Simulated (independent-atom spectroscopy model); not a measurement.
**BaPPt: photoelectron survey**

Material: BaPPt, density 8.446 g/cm³ (from a DFT-relaxed cell). Peak areas are calculated for a homogeneous solid (computed cross sections, dipole angular factors, TPP-2M paths, tabulated binding energies of the elements, no chemical shifts). The TPP-2M gap parameter is set to 0, which shortens the paths if the solid is an insulator. The tabulated P 2p energy lies about 5 eV above that of elemental phosphorus, near the values of phosphates. Listed are full shells bound by more than 14 eV, with kinetic energy above 150 eV and area above 1 % of the strongest (a doublet is listed only if both partners pass the cuts on binding and kinetic energy, and then whole if its stronger partner passes 1 %); Auger lines and the 2s levels of N, O and F are left out, and shallow levels are bands in real solids.

Conditions: photon energy 1253.6 eV, 60° between source and analyser.

Peaks as binding energy (eV) (assignment, relative intensity): 14.8 (Ba 5p3/2, 2.9), 17.0 (Ba 5p1/2, 1.4), 30.3 (Ba 5s, 1.5), 51.7 (Pt 5p3/2, 6.9), 65.3 (Pt 5p1/2, 2.8), 71.2 (Pt 4f7/2, 70.3), 74.5 (Pt 4f5/2, 55.0), 89.9 (Ba 4d5/2, 25.6), 92.6 (Ba 4d3/2, 17.7), 101.7 (Pt 5s, 3.0), 135.3 (P 2p3/2, 6.4), 136.2 (P 2p1/2, 3.3), 178.6 (Ba 4p3/2, 17.3), 189.3 (P 2s, 8.3), 192.0 (Ba 4p1/2, 8.2), 253.5 (Ba 4s, 6.8), 314.6 (Pt 4d5/2, 62.6), 331.6 (Pt 4d3/2, 41.5), 519.4 (Pt 4p3/2, 25.9), 609.1 (Pt 4p1/2, 8.1), 725.4 (Pt 4s, 6.9), 780.5 (Ba 3d5/2, 100.0), 795.7 (Ba 3d3/2, 67.0).

Q: How do the shares of the listed intensity compare with the atomic fractions?

A: Pt: 51.5 % of the intensity, 33.3 % of the atoms; Ba: 45.2 % of the intensity, 33.3 % of the atoms; P: 3.3 % of the intensity, 33.3 % of the atoms. Subshell cross sections and mean free paths differ from peak to peak.
